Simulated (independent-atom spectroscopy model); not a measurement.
**X-ray reflectivity of VO₂ / Al₂O₃**

Calculated: specular X-ray reflectivity by Parratt recursion with Névot-Croce roughness and Henke factors; no beam divergence or background; θ is the grazing angle of incidence, not 2θ. Photon energy 10000 eV; layers from the top.

```
layer  density (g/cm³)  thickness (nm)  roughness of its top (nm)
  VO₂             4.51            14.4                       0.26
Al₂O₃             3.95       substrate                       0.91
```

```csv
θ (°),log₁₀ R
0.1,-0.02
0.15,-0.03
0.2,-0.05
0.25,-0.47
0.3,-1.13
0.35,-1.69
0.4,-1.90
0.45,-2.09
0.5,-2.36
0.55,-2.63
0.6,-2.76
0.65,-2.85
0.7,-3.00
0.75,-3.19
0.8,-3.34
0.85,-3.41
0.9,-3.49
0.95,-3.62
1,-3.75
1.05,-3.85
1.1,-3.92
1.15,-3.99
1.2,-4.09
1.25,-4.19
1.3,-4.27
1.35,-4.34
1.4,-4.41
1.45,-4.49
1.5,-4.57
1.55,-4.64
1.6,-4.71
1.65,-4.77
1.7,-4.85
1.75,-4.91
1.8,-4.98
1.85,-5.04
1.9,-5.11
1.95,-5.17
2,-5.23
2.05,-5.29
2.1,-5.35
2.15,-5.42
2.2,-5.48
2.25,-5.54
2.3,-5.59
2.35,-5.65
2.4,-5.71
2.45,-5.77
2.5,-5.83
2.55,-5.89
2.6,-5.94
2.65,-6.00
2.7,-6.06
2.75,-6.12
2.8,-6.17
2.85,-6.23
2.9,-6.29
2.95,-6.34
3,-6.40
3.05,-6.45
```

The reflectivity stays below one half from 0.25° on. Away from its ends the grid shows no minima deeper than 0.02 in log₁₀ R, and log₁₀ R is -6.5 at 3.05°.
